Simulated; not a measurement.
A run. Input:

Input:
```yaml
crystal:
  lattice:
    - [1.5474150764, 0.8934005109, 4.7894886706]
    - [-1.5474150764, 0.8934005109, 4.7894886706]
    - [0.0, -1.7868010218, 4.7894886706]
  atoms:
    - { symbol: Ti, position: [0.7563437325, 0.7563437325, 0.7563437325] }
    - { symbol: Ti, position: [0.2436562675, 0.2436562675, 0.2436562675] }
    - { symbol: H, position: [0.0, 0.0, 0.0] }
    - { symbol: C, position: [0.5, 0.5, 0.5] }
kpoints:
  mp_grid: { grid: [15, 15, 15] }
hamiltonian:
  xc: r2scan
  pseudopotentials: { kind: paw }
scf:
  occupations: { method: gaussian, width: 0.05 }
relax:
  f_tol: 0.01
  max_steps: 60
  cell: { stress_tol: 0.03 }
output: { eigenvalues: true }
```

Output (shortened):

```
basis.fft_grid_basis auto: the FFT boxes are laid along the combinations [[1, 0, -1], [0, 1, -1], [0, 0, 1]] of the cell's own vectors, 3.095, 3.095 and 5.112 …
Pseudopotential: Ti, paw, valence charge 12
Pseudopotential: H, paw, valence charge 1
Pseudopotential: C, paw, valence charge 4
Functional definition: r2SCAN
Crystal: 4 atoms, lattice volume = 39.728 Å³
Basis set: ecut = 500 eV, 1037 PW (Γ), FFT grids on a1−a3, a2−a3, a3, exchange–correlation on 96×96×160 points (64 copies of the dense FFT grid, shifted against one another)
Bands: 19, of which v1, the nominal top of the filled ones, is band 15 counted from 1 (14 counted from 0)
Symmetry: 12 space group operations
Space group: R-3m (ITA 166), of the structure as read, at distance tolerance 3.4e-5 Å
k-points: 344 of 3375
SCF iter   1: F=—  HF=-5279.372469 eV  |F-HF|=—  |Δ(HF+E_count)|=         —  Δρ=1.49e-2  dr2=8.24e-2  dr2_τ=1.71e-1  ethr=1.77e-3  ⟨swp⟩=4.5  Hψ=25755  notcnv=0
preconditioner: auto → Kerker (q_TF=auto, 2.589 Å⁻¹)
SCF iter   2: F=—  HF=-5279.451367 eV  |F-HF|=—  |Δ(HF+E_count)|=   7.89e-2  Δρ=5.37e-3  dr2=7.13e-3  dr2_τ=1.11e-3  ethr=2.84e-4  ⟨swp⟩=2.2  Hψ=14401  notcnv=0  defer=74
SCF iter   3: F=—  HF=-5279.452807 eV  |F-HF|=—  |Δ(HF+E_count)|=   1.44e-3  Δρ=2.65e-3  dr2=1.32e-3  dr2_τ=1.24e-4  ethr=2.46e-5  ⟨swp⟩=2.0  Hψ=8987  notcnv=0  defer=74
SCF iter   4: F=—  HF=-5279.453792 eV  |F-HF|=—  |Δ(HF+E_count)|=   9.86e-4  Δρ=6.77e-4  dr2=2.47e-4  dr2_τ=1.81e-5  ethr=4.55e-6  ⟨swp⟩=2.0  Hψ=10164  notcnv=0  defer=74
SCF iter   5: F=—  HF=-5279.453810 eV  |F-HF|=—  |Δ(HF+E_count)|=   1.77e-5  Δρ=2.35e-4  dr2=2.75e-5  dr2_τ=4.85e-7  ethr=8.53e-7  ⟨swp⟩=2.0  Hψ=8169  notcnv=0  defer=74
SCF iter   6: F=—  HF=-5279.453819 eV  |F-HF|=—  |Δ(HF+E_count)|=   8.74e-6  Δρ=6.52e-5  dr2=1.90e-6  dr2_τ=6.57e-8  ethr=9.48e-8  ⟨swp⟩=2.0  Hψ=8690  notcnv=0  defer=74
SCF iter   7: F=-5279.453819 eV  HF=-5279.453819 eV  |F-HF|=1.78e-8  |Δ(HF+E_count)|=   3.95e-7  Δρ=1.13e-5  dr2=5.74e-8  dr2_τ=8.37e-10  ethr=3.45e-10  ⟨swp⟩=3.8  Hψ=24028  notcnv=0
SCF 1 converged in 7 iterations: F = -5279.453819 eV  dr2 = 5.74e-8
relax step   1: F+E_penalty+E_count = -5279.45381919 eV  Δ(F+E_penalty+E_count) = +0.000e0 eV  max|allowed force component| = 1.576e-2 eV/Å  Δτ_max = 0.0000 Å  P = +0.014 GPa  Ω = 39.728 Å³  (7 SCF iters, dr2 threshold 1.00e-7 eV, accepted)
Crystal: 4 atoms, lattice volume = 39.717 Å³
iter 1 solved again at ethr=1.75e-7 eV; its pass at ethr=3.10e-3 eV (dr2=5.08e-5 eV) is discarded
SCF iter   1: F=—  HF=-5279.453792 eV  |F-HF|=—  |Δ(HF+E_count)|=         —  Δρ=2.21e-4  dr2=4.87e-5  dr2_τ=1.14e-4  ethr=1.75e-7  ⟨swp⟩=2.0  Hψ=39968  notcnv=0
preconditioner: auto → Kerker (q_TF=auto, 2.589 Å⁻¹)
SCF iter   2: F=—  HF=-5279.453858 eV  |F-HF|=—  |Δ(HF+E_count)|=   6.63e-5  Δρ=1.34e-4  dr2=1.99e-5  dr2_τ=1.80e-7  ethr=1.68e-7  ⟨swp⟩=2.8  Hψ=11036  notcnv=0
SCF iter   3: F=—  HF=-5279.453855 eV  |F-HF|=—  |Δ(HF+E_count)|=   3.83e-6  Δρ=5.07e-5  dr2=1.26e-6  dr2_τ=8.03e-8  ethr=6.88e-8  ⟨swp⟩=2.0  Hψ=8411  notcnv=0
SCF iter   4: F=—  HF=-5279.453854 eV  |F-HF|=—  |Δ(HF+E_count)|=   1.89e-7  Δρ=2.36e-5  dr2=3.07e-7  dr2_τ=1.78e-8  ethr=4.35e-9  ⟨swp⟩=2.0  Hψ=8678  notcnv=0
SCF iter   5: F=-5279.453854 eV  HF=-5279.453854 eV  |F-HF|=1.67e-8  |Δ(HF+E_count)|=   1.24e-8  Δρ=1.26e-5  dr2=5.28e-8  dr2_τ=4.75e-9  ethr=2.91e-10  ⟨swp⟩=5.0  Hψ=27595  notcnv=0
SCF 2 converged in 5 iterations: F = -5279.453854 eV  dr2 = 5.28e-8
relax step   2: F+E_penalty+E_count = -5279.45385443 eV  Δ(F+E_penalty+E_count) = -3.524e-5 eV  max|allowed force component| = 2.205e-3 eV/Å  Δτ_max = 0.0008 Å  P = +0.023 GPa  Ω = 39.717 Å³  energy of the carried Pulay correction = +6.200e-6 eV  (5 SCF …
Crystal: 4 atoms, lattice volume = 39.719 Å³
iter 1 solved again at ethr=3.95e-9 eV; its pass at ethr=3.10e-3 eV (dr2=1.14e-6 eV) is discarded
SCF iter   1: F=—  HF=-5279.453855 eV  |F-HF|=—  |Δ(HF+E_count)|=         —  Δρ=4.80e-5  dr2=1.13e-6  dr2_τ=4.23e-6  ethr=3.95e-9  ⟨swp⟩=2.0  Hψ=39977  notcnv=0
preconditioner: auto → Kerker (q_TF=auto, 2.589 Å⁻¹)
SCF iter   2: F=—  HF=-5279.453859 eV  |F-HF|=—  |Δ(HF+E_count)|=   4.63e-6  Δρ=3.16e-5  dr2=5.53e-7  dr2_τ=8.06e-9  ethr=3.90e-9  ⟨swp⟩=2.0  Hψ=10841  notcnv=0
SCF iter   3: F=—  HF=-5279.453859 eV  |F-HF|=—  |Δ(HF+E_count)|=   7.13e-8  Δρ=8.39e-6  dr2=5.30e-8  dr2_τ=6.31e-9  ethr=1.91e-9  ⟨swp⟩=2.1  Hψ=8502  notcnv=0
SCF iter   4: F=-5279.453859 eV  HF=-5279.453859 eV  |F-HF|=8.59e-10  |Δ(HF+E_count)|=   6.30e-9  Δρ=4.84e-6  dr2=7.12e-9  dr2_τ=3.52e-10  ethr=3.35e-11  ⟨swp⟩=2.6  Hψ=21834  notcnv=0
SCF 3 converged in 4 iterations: F = -5279.453859 eV  dr2 = 7.12e-9
relax step   3: F+E_penalty+E_count = -5279.45385920 eV  Δ(F+E_penalty+E_count) = -4.779e-6 eV  max|allowed force component| = 9.331e-4 eV/Å  Δτ_max = 0.0001 Å  P = +0.010 GPa  Ω = 39.719 Å³  energy of the carried Pulay correction = +5.043e-6 eV  (4 SCF …
Crystal: 4 atoms, lattice volume = 39.719 Å³
iter 1 solved again at ethr=1.85e-8 eV; its pass at ethr=3.10e-3 eV (dr2=5.36e-6 eV) is discarded
SCF iter   1: F=—  HF=-5279.453854 eV  |F-HF|=—  |Δ(HF+E_count)|=         —  Δρ=5.54e-6  dr2=7.67e-9  dr2_τ=3.13e-9  ethr=1.85e-8  ⟨swp⟩=3.0  Hψ=42660  notcnv=0
preconditioner: auto → Kerker (q_TF=auto, 2.589 Å⁻¹)
SCF iter   2: F=—  HF=-5279.453854 eV  |F-HF|=—  |Δ(HF+E_count)|=   4.47e-7  Δρ=3.20e-6  dr2=3.37e-9  dr2_τ=1.28e-10  ethr=2.64e-11  ⟨swp⟩=2.7  Hψ=11198  notcnv=0
SCF iter   3: F=—  HF=-5279.453854 eV  |F-HF|=—  |Δ(HF+E_count)|=  4.95e-10  Δρ=7.25e-7  dr2=3.12e-10  dr2_τ=2.62e-11  ethr=1.16e-11  ⟨swp⟩=2.6  Hψ=10365  notcnv=0
SCF iter   4: F=—  HF=-5279.453854 eV  |F-HF|=—  |Δ(HF+E_count)|=  2.64e-11  Δρ=2.61e-7  dr2=4.38e-11  dr2_τ=3.33e-12  ethr=1.08e-12  ⟨swp⟩=2.0  Hψ=8763  notcnv=0
SCF iter   5: F=-5279.453854 eV  HF=-5279.453854 eV  |F-HF|=9.09e-13  |Δ(HF+E_count)|=    0.00e0  Δρ=6.08e-8  dr2=1.12e-12  dr2_τ=4.77e-14  ethr=1.00e-12  ⟨swp⟩=5.2  Hψ=24947  notcnv=0
SCF 4 converged in 5 iterations: F = -5279.453854 eV  dr2 = 1.12e-12
relax step   4: F+E_penalty+E_count = -5279.45385402 eV  Δ(F+E_penalty+E_count) = +5.182e-6 eV  max|allowed force component| = 8.910e-4 eV/Å  Δτ_max = 0.0000 Å  P = +0.010 GPa  Ω = 39.719 Å³  stress off target by 1.47e-2 GPa  SCF on the basis re-selected at …
basis re-selected at this cell: Δ(F+E_penalty+E_count) = +5.182e-6 eV, ΔP = +0.000 GPa vs the last step
the relaxation is at rest under the 12 symmetry operations that the run kept from its start: a minimum is not shown …
SCF converged after 5 iterations
Stability not checked: this state was not tested for a lower state beside it, because too few of the mixer's solves of this state at the end of the SCF gave a …
Free energy (F): -5279.453854 eV
Harris-Foulkes:  -5279.453854 eV  (|F-HF|=9.09e-13)
Internal energy: -5279.450325 eV  (E = F + TS)
E sigma→0 (E₀):  -5279.452090 eV
Entropy (-TS):   -0.003529 eV (-0.882 meV/atom)
Fermi energy:    14.047604 eV
--- Per-component energies (eV) ---
  E_band       = -302.387639
  E_kinetic    = 652.480472
  E_local      = -1710.009037  (includes V_loc(G=0)·N_el)
  E_nonlocal   = 40.520449
  E_hartree    = 703.535335
  E_xc         = -245.481794
  E_vxc        = -348.183311  (∫ρ·V_xc dr)
  E_paw        = -2214.217835  (= ΣΔE_a)
  E_vpaw       = -366.685532  (= ΣTr[D̂ρ^β])
  E_aug_tail   = -0.000143  (compensation charges beyond the density's cutoff)
  E_vtau       = 22.418817  (kinetic-family band-sum trace: ∫τ·v_τ [+ j·A + Jᵃ·Aᵃ] dr)
  E_ewald      = -2505.746085
  E_core_change = -0.531688  (= ΣΔE_core)
  E_smearing   = -0.003529  (= −TS)
  E_closure    = 0.000000  (closes the sum)
  Σ components = -5279.453854   (vs F -5279.453854, Δ=0.00e0)
  [band-id]    e_kinetic+e_local+e_nonlocal+2·e_hartree+e_vxc+e_vpaw+e_augmentation_tail+e_vtau = -302.387614   (vs E_band -302.387639, Δ=2.45e-5)
--- Forces (eV/Å), atoms counted from 1 ---
  atom   1  Ti     0.00000000     0.00000000     0.00089099
  atom   2  Ti     0.00000000     0.00000000    -0.00089099
  atom   3  H      0.00000000     0.00000000     0.00000000
  atom   4  C      0.00000000     0.00000000     0.00000000
  max |Σ_I F_I| component: 2.66e-17 eV/Å
--- Stress (GPa, compression-positive) ---
        0.007989       0.000000       0.000000
        0.000000       0.007989       0.000000
        0.000000       0.000000       0.014734
  P = ⅓ Tr σ = 0.0102 GPa (0.102 kbar)
--- Band table (eV; the first three rows and the last of 344) ---
  k-point 0: bands = ["-45.1837", "-45.0688", "-20.7220", "-20.2249", "-20.2249", "-20.1399", "-20.1399", "-20.1012", "1.4204", "7.4522", "8.5662", "10.9436", "10.9436", "14.3726", "14.3726", "15.0958", "15.9365", "15.9365", "17.1317"]
  k-point 1: bands = ["-45.1805", "-45.0681", "-20.7138", "-20.2410", "-20.2289", "-20.1552", "-20.1428", "-20.1040", "1.4969", "7.3810", "8.6779", "10.9468", "10.9657", "14.2841", "14.4146", "15.1130", "15.7251", "15.9429", "17.0920"]
  k-point 2: bands = ["-45.1715", "-45.0663", "-20.6904", "-20.2857", "-20.2401", "-20.1977", "-20.1511", "-20.1136", "1.7131", "7.2400", "8.9583", "10.9108", "11.0224", "14.0388", "14.5359", "15.0934", "15.3153", "15.9888", "17.0366"]
  k-point 343: bands = ["-45.1548", "-45.0942", "-20.5464", "-20.3039", "-20.2122", "-20.2094", "-20.1654", "-20.1599", "1.9694", "5.6018", "10.9833", "11.0331", "11.1305", "14.1213", "14.4560", "14.7943", "15.5736", "15.5825", "16.2882"]
--- Relaxed structure (3 steps of the walk, 3 accepted, 1 SCFs on fresh bases) ---
  F+E_penalty+E_count = -5279.45385402 eV   max|allowed force component| = 8.910e-4 eV/Å   (the final SCF, on the basis selected at the relaxed cell)
  cell:  # Å, volume = 39.7191 Å³
    - [1.546718550769274, 0.8929983716472281, 4.792767904012285]
    - [-1.546718550769274, 0.8929983716472281, 4.792767904012285]
    - [0.0, -1.7859967432944568, 4.792767904012285]
  atoms:
    - { symbol: Ti, position: [0.7562908342271325, 0.7562908342271325, 0.7562908342271325] }
    - { symbol: Ti, position: [0.24370916577286753, 0.24370916577286753, 0.24370916577286758] }
    - { symbol: H, position: [0.0, 0.0, 0.0] }
    - { symbol: C, position: [0.49999999999999994, 0.49999999999999994, 0.5] }
```

Cost: around 2.8 core-minutes (rough) on shared cores.

The workflow started from a Materials Project entry (that database holds measured and hypothetical structures alike); the Crystallography Open Database copy checked does not list it. Whether it is the stable phase at ambient conditions was not checked. The cell was relaxed with r²SCAN under the symmetry of its start; whether a distortion lowers the energy is not shown. No spin polarisation was allowed.

Potentials: the later of the program's two PAW sets.

The program is a plane-wave DFT code.
